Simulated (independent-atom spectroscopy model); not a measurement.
Model calculation of the refractive index n = 1 − δ + i β from Henke atomic scattering factors, independent atoms; the tables cover 30 eV to 30 keV.

The intended calculation: Hf₅Pb, density 13.322 g/cm³, photon energy 9251.7 eV.

Q: This was typed. What does the program do?

```yaml
formula: Hf5Pb
density: 13.322   # g/cm3
photon_energy: 12   # eV
```

A: It refuses the input: photon energy outside the tables. The typed 12 eV is below 30 eV. The sound input gives δ = 2.288e-05 and β = 1.654e-06.
